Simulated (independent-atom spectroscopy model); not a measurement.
# Data sheet for CsBr₃ from an independent-atom model

Density 3.829 g/cm³ (from a DFT-relaxed cell); formula mass 373 g/mol; mass fractions Cs 35.7 %, Br 64.3 %.

**Ion backscattering.** Calculated for a thin film: kinematic factor at the mean atomic weight, Rutherford cross section in the laboratory frame with L'Ecuyer screening, area = atoms × cross section. Energy loss, isotope splitting and nuclear resonances are left out, resolution is ideal, and atoms about as light as the ion give no peak.

Conditions: 2.3 MeV ⁴He ions, scattering angle 165°.

```csv
energy (keV),assignment,relative intensity,kinematic factor,cross section (b/sr)
1889,Br,100.0,0.8211,1.23
2043,Cs,82.2,0.8883,3.03
```

**Neutron scattering length density.** Computed from tabulated neutron scattering lengths and cross sections; absorption goes as the wavelength, and magnetic scattering is left out.

Wavelength 1.54 Å.

* Scattering length density: 1.60 × 10⁻⁶ Å⁻²
* Critical q: 0.00896 Å⁻¹
* Absorption coefficient: 0.263 cm⁻¹
* Incoherent coefficient: 0.00316 cm⁻¹
* N × coherent cross section (no crystal structure): 0.130 cm⁻¹
* 1/e length, absorption and incoherent: 37.5 mm
* X-ray scattering length density at Cu Kα (rₑNΣf₁, Henke): 27.4 × 10⁻⁶ Å⁻²
